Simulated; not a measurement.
CdSe (wurtzite, space group No. 186) at seven volumes, the unnamed program at the PBE level (PAW), shape and atoms relaxed at each. One row is withheld.

```tsv
V (Å³/atom)	P (GPa)	gap on the k-mesh (eV)
27.075	5.25	0.75
27.968	?	?
28.860	1.46	0.61
29.753	0.00	0.54
30.645	-1.23	0.48
31.538	-2.26	0.42
32.431	-3.14	0.36
```

Task: Fit the shown pressures and predict the withheld one.

Result: P = (3/2)B₀(x^(7/2) − x^(5/2))[1 + (3/4)(B′ − 4)(x − 1)] with x = (V₀/V)^(2/3). Least squares on the six rows gives V₀ = 29.753 Å³/atom, B₀ = 44.6 GPa, B′ = 4.70. At V = 27.968, x = 1.0421 and P = 3.19 GPa. The run itself gave 3.19 GPa.

Task: Do the same for the gap.

Result: A parabola in y = ln(V/V₀) gives E_g = 0.54 + (-2.2)y + (1)y² eV; at y = -0.0619 that is 0.68 eV. The run gave 0.68 eV.

Space group P6_3mc (wurtzite). The cell was relaxed with PBE under the symmetry of its start. Spin–orbit coupling is left out wherever it is not named.

Potentials: the later of the program's two PAW sets.
